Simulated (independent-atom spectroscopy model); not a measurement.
X-ray reflectivity of La / MgO

Simulated: specular X-ray reflectivity by Parratt recursion with Névot-Croce roughness and Henke factors; no beam divergence or background; θ is the grazing angle of incidence, not 2θ. Photon energy 8047.8 eV; layers from the top.

```csv
layer,density (g/cm³),thickness (nm),roughness of its top (nm)
La,5.57,11.3,0.8
MgO,3.58,substrate,0.66
```

(θ (°), log₁₀ R): (0.100, -0.05), (0.150, -0.09), (0.200, -0.13), (0.250, -0.22), (0.300, -0.55), (0.350, -0.85), (0.400, -1.22), (0.450, -1.69), (0.500, -2.16), (0.550, -2.38), (0.600, -2.40), (0.650, -2.45), (0.700, -2.59), (0.750, -2.84), (0.800, -3.18), (0.850, -3.53), (0.900, -3.66), (0.950, -3.61), (1.000, -3.59), (1.050, -3.66), (1.100, -3.85), (1.150, -4.14), (1.200, -4.52), (1.250, -4.79), (1.300, -4.74), (1.350, -4.65), (1.400, -4.65), (1.450, -4.76), (1.500, -5.00), (1.550, -5.37), (1.600, -5.84), (1.650, -5.99), (1.700, -5.80), (1.750, -5.69), (1.800, -5.72), (1.850, -5.89), (1.900, -6.19), (1.950, -6.67), (2.000, -7.33), (2.050, -7.20), (2.100, -6.89), (2.150, -6.80), (2.200, -6.87), (2.250, -7.08), (2.300, -7.45), (2.350, -8.13)

The reflectivity stays below one half from 0.3° on. Away from its ends the grid shows 4 minima deeper than 0.02 in log₁₀ R, and log₁₀ R is -8.1 at 2.35°.
